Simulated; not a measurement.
## How far is this Cu₂H₃ from the hull?

These are results of an electronic-structure code, DFT PBE, scalar-relativistic, plane waves, PAW, not measurements. Settings: cutoff 420 eV, Γ-centred meshes spaced at most about 0.3 Å⁻¹, and about 0.25 Å⁻¹ or finer for metals (2π included), Gaussian smearing. No spin polarisation.

The zero of energy is the elements' standard structures at the same level (H₂ as a molecule); no fitted shifts are applied.

These are static total energies at zero pressure. With hydrogen, zero-point motion can shift formation energies by some tens of meV/atom.

The competitors are the elements and 1 reference phase of this chemical system (from databases or known types: CuH), relaxed at the same level; other known phases may be missing.

The candidate was reached from: Be3N2 type (P6_3/mmc).

```
Cu H
1.0
     2.84343    0.00000    0.00000
    -1.42171    2.46248    0.00000
     0.00000    0.00000   10.69287
Cu H
4 6
Direct
  0.00000 0.00000 0.00000
  0.00000 0.00000 0.50000
  0.33333 0.66667 0.25000
  0.66667 0.33333 0.75000
  0.33333 0.66667 0.08232
  0.66667 0.33333 0.58232
  0.66667 0.33333 0.91768
  0.33333 0.66667 0.41768
  0.00000 0.00000 0.25000
  0.00000 0.00000 0.75000
```

Task: Into what would it decompose?

Result: Its formation energy is 0.295 eV/atom. The lowest competing mixture at this composition is this:

```
 phase  space group   source  share of atoms  ΔE_f (eV/atom)
    Cu            -  element          0.4000         -0.0001
H₂ gas            -  element          0.6000           0.000
```

The lowest database cell of Cu (-0.0001) lies slightly below the reference, hence the non-zero entry.

The mixture lies at 0.000 eV/atom, and the candidate lies 0.29 eV/atom above it (0.30 eV/atom from unrounded values). The candidate matches no cell in the subsets of the Crystallography Open Database and the Materials Project at hand. Such a cell could exist only far from equilibrium.
